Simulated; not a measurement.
Here is the system:

Relaxed SnS (rock salt):

```xyz
4
Lattice="0.0000 5.7438 5.7438 2.8719 0.0000 2.8719 2.8719 2.8719 0.0000" Properties=species:S:1:pos:R:3 pbc="T T T"
Sn     2.8719     2.8719     2.8719
Sn     2.8719     5.7438     5.7438
S      0.0000     0.0000     0.0000
S      2.8719     5.7438     2.8719
```

The atoms are displaced by Q × the pattern below (from a DFPT mode at L = (0.5, 0.0, 0.0), largest move 1; Q in Å), at fixed cell. (q is in reciprocal vectors of the primitive cell; the cell shown is doubled to hold the pattern.)

```tsv
atom	x	y	z
Sn1	-0.577	0.577	0.577
Sn2	0.577	-0.577	-0.577
```

Atoms not listed stay in place.

These are PBEsol (plane waves to 420 eV, PAW, scalar-relativistic) values and carry that method's errors. k mesh 7×14×14 (Γ-centred), Fermi-Dirac smearing 0.05 eV. Energies are smeared free energies. As the smearing reaches across the gap at some points, energies and forces of such displacements shift with the k mesh and the smearing. SnS was relaxed with its symmetry unable to fall. The relaxation of SnS began in P3_121 and ended in this group. This is one of several known forms of SnS; the measured ambient cells at hand have space group No. 62. The zero of ΔE is the undisplaced structure.

The scan covers Q from -0.280 to 0.280 Å in 13 points.

Problem. Which space group does the distorted structure have?

Solution. R-3m (No. 166), lowered from Fm-3m.

Problem. What is the energy change at Q = 0.280 Å?

Solution. 669 meV/cell.

Problem. What harmonic wavenumber does the curvature at Q = 0 give?

Solution. 142 cm⁻¹.

(For displaced atoms, the force is minus the slope of the energy, and its curvature is a force constant, which sets phonon frequencies.)
